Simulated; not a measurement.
Migration: Mg started in the widest void in diamond, 65 atoms, charge 0

Theory: DFT, PBEsol, PAW, plane waves.

Command:

```sh
dft run in.yaml --threads 4 --pin off --max-ram 61750MiB --runs-dir r --events-out ev --progress --plain --backend cuda --devices 0, --max-vram 37GiB
```

The input less its lattice and atoms:

```yaml
crystal:
  symmetry: { detect: false }
kpoints:
  mp_grid: { grid: [1, 1, 1], shift: [0.25, 0.25, 0.25] }
hamiltonian:
  xc: pbesol
scf:
  occupations: { method: fermi_dirac, width: 0.01 }
neb:
  images: 5
  f_tol: 0.06
  max_iterations: 90
  relax_end_points: true
```

First end, relaxed:

```xyz
65
Lattice="7.1076 0.0000 0.0000 0.0000 7.1076 0.0000 0.0000 0.0000 7.1076" Properties=species:S:1:pos:R:3 pbc="T T T"
C     0.0014    0.0133    0.0156
C     0.0031    7.1006    3.5625
C     7.0620    3.5689    7.0863
C     7.0759    3.5686    3.5694
C     3.5555    0.0061    0.0092
C     3.5736    7.0482    3.6168
C     3.5101    3.6054    7.0741
C     3.6057    3.6047    3.6322
C     0.9023    0.9119    0.9045
C     0.8657    0.8768    4.4793
C     0.7914    4.5423    0.8342
C     0.8792    4.4540    4.4437
C     4.5136    0.8162    0.8872
C     4.4512    0.8809    4.4795
C     4.4220    4.4365    0.8994
C     4.4559    4.4660    4.4743
C     1.7335    1.8183    7.0788
C     1.7195    1.7279    3.6389
C     1.7581    5.3745    7.0837
C     1.7626    5.3574    3.5693
C     5.3189    1.7748    0.0089
C     5.3848    1.7600    3.6125
C     5.3172    5.3314    0.0143
C     5.3364    5.3246    3.5623
C     2.4406    2.9085    0.6481
C     2.6579    2.6755    4.5021
C     2.6641    6.2320    0.8832
C     2.6673    6.2173    4.4833
C     6.2039    2.6697    0.8833
C     6.2216    2.6663    4.4783
C     6.2307    6.2144    0.8999
C     6.2183    6.2217    4.4523
C     1.7916    7.1003    1.7819
C     1.7766    0.0122    5.3538
C     1.6197    3.7148    1.6023
C     1.7573    3.5735    5.3370
C     5.3773    7.0620    1.7731
C     5.3316    7.1055    5.3552
C     5.3307    3.5373    1.7795
C     5.3185    3.5536    5.3523
C     2.7610    0.7360    2.7050
C     2.6619    0.9119    6.2472
C     2.6432    4.5452    2.6669
C     2.6620    4.4904    6.1957
C     6.2393    0.8685    2.6814
C     6.2158    0.8994    6.2365
C     6.2060    4.4492    2.6703
C     6.1932    4.4522    6.2204
C     7.0873    1.7734    1.7789
C     7.0859    1.7844    5.3432
C     7.0742    5.3605    1.7757
C     7.0975    5.3409    5.3368
C     3.8608    1.4422    1.9621
C     3.5528    1.7765    5.3608
C     3.5556    5.3509    1.7783
C     3.5443    5.3520    5.3389
C     0.7809    2.6940    2.6641
C     0.8446    2.6683    6.1995
C     0.8847    6.2306    2.6716
C     0.8829    6.2504    6.2207
C     4.5775    2.5882    2.7114
C     4.4219    2.6745    6.2458
C     4.4661    6.2010    2.6834
C     4.4350    6.2235    6.2352
Mg    2.6952    2.6154    2.4074
```

The last end differs by the jump below and was relaxed too.

Atom 65 (Mg) jumps. The converged band:

| image | path length (Å) | energy (eV) | x of the mover (Å) | y (Å) | z (Å) |
| --- | --- | --- | --- | --- | --- |
| 0 | 0.00 | 0.000 | 2.695 | 2.615 | 2.407 |
| 1 | 0.53 | 0.047 | 2.510 | 2.626 | 2.473 |
| 2 | 1.06 | 0.002 | 2.391 | 2.718 | 2.633 |
| 3 | 1.58 | 0.175 | 2.405 | 2.761 | 2.841 |
| 4 | 2.11 | 0.659 | 2.118 | 3.040 | 3.105 |
| 5 | 2.61 | 0.212 | 1.847 | 3.325 | 3.332 |
| 6 | 3.10 | 0.087 | 1.721 | 3.507 | 3.282 |

Highest image (4):

```xyz
65
Lattice="7.1076 0.0000 0.0000 0.0000 7.1076 0.0000 0.0000 0.0000 7.1076" Properties=species:S:1:pos:R:3 pbc="T T T"
C     7.0989    7.1044    7.1006
C     7.0476    7.0506    3.5713
C     0.0148    3.5661    0.0001
C     7.0440    3.4763    3.5765
C     3.5445    0.0389    0.0042
C     3.5261    0.0188    3.5653
C     3.5924    3.5770    7.0980
C     3.7289    3.6524    3.6452
C     0.8687    0.8885    0.8728
C     0.8083    0.7929    4.5246
C     0.8930    4.5175    0.8311
C     0.9122    4.4144    4.4236
C     4.4158    0.9187    0.9169
C     4.4300    0.8959    4.4596
C     4.4685    4.4675    0.8856
C     4.5151    4.5079    4.4898
C     1.7703    1.8017    0.0089
C     1.4273    1.4461    3.4587
C     1.7737    5.3907    7.0756
C     1.7888    5.3650    3.5350
C     5.3266    1.7938    0.0290
C     5.3094    1.7653    3.5712
C     5.3468    5.3446    7.1055
C     5.3512    5.3478    3.5600
C     2.6782    2.7387    0.8537
C     2.8782    2.7887    4.6769
C     2.6647    6.2610    0.8608
C     2.6622    6.2398    4.4584
C     6.2148    2.6740    0.8831
C     6.1878    2.6588    4.4909
C     6.2107    6.2297    0.8981
C     6.2096    6.1955    4.4516
C     1.7551    7.0910    1.7451
C     1.7690    0.0005    5.3560
C     1.8971    3.7938    1.5378
C     1.8304    3.5757    5.3752
C     5.2951    0.0009    1.7852
C     5.3269    0.0013    5.3375
C     5.3393    3.5619    1.7760
C     5.3530    3.5629    5.3743
C     2.5787    0.8455    2.6661
C     2.6649    0.9190    6.2343
C     2.7514    4.6382    2.5836
C     2.6784    4.4942    6.2406
C     6.1516    0.8410    2.6578
C     6.2025    0.8942    6.2458
C     6.2286    4.4269    2.6696
C     6.2457    4.4489    6.2276
C     7.0049    1.7108    1.7135
C     7.0872    1.7656    5.3643
C     7.1020    5.3284    1.7738
C     0.0158    5.3165    5.3182
C     3.5085    1.8148    1.8108
C     3.6084    1.7911    5.3971
C     3.6084    5.4218    1.7423
C     3.5644    5.3666    5.3460
C     0.5405    2.3212    2.8028
C     0.8999    2.6726    6.2258
C     0.8662    6.2125    2.6622
C     0.8948    6.2328    6.2081
C     4.4646    2.6902    2.6966
C     4.4888    2.6794    6.2628
C     4.4500    6.2532    2.6737
C     4.4454    6.2477    6.2345
Mg    2.1180    3.0401    3.1045
```

Question: What are the barriers forward and back?

Answer: 0.659 eV forward and 0.572 eV back, at the single k point (¼, ¼, ¼) without its symmetry partners. The two differ because the ends are different sites or relaxed into different distortions; from the lower end the barrier is the larger one. The one k point singles out an axis, so the ends can be distorted along it and jumps that symmetry makes equal can differ. The highest image climbed; that it is a first-order saddle isn't proved.

Time: 79 s of wall time on one NVIDIA H100 with 4 processor threads, on a host shared with other runs; peak host memory 1.3 GiB.
